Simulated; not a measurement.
Input:

LiCl:
```
LiCl
1.0
    0.00000     2.57497     2.57497
    2.57497     0.00000     2.57497
    2.57497     2.57497     0.00000
Li Cl
1 1
Direct
  0.00000   0.00000   0.00000
  0.50000   0.50000   0.50000
```

This is the PBE-relaxed structure.

Q: All from DFT-PBE with PAW potentials, unless another level is named. Predict the formation energy from the elements (no fitted shifts).

A: -1.82 eV/atom.

Q: And the band gap?

A: 6.26 eV (smallest direct gap 6.26 eV).

Q: And the conduction-band minimum?

A: at Γ.

Q: Next, the valence-band maximum?

A: on the K–Γ line, 81 % of the way from K.

Space group Fm-3m (rock salt). The PBE relaxation kept the symmetry of its start. The references are the lowest solids computed at this level, not always the standard phases (solids in place of the gases).

Potentials: the later of the program's two PAW sets.
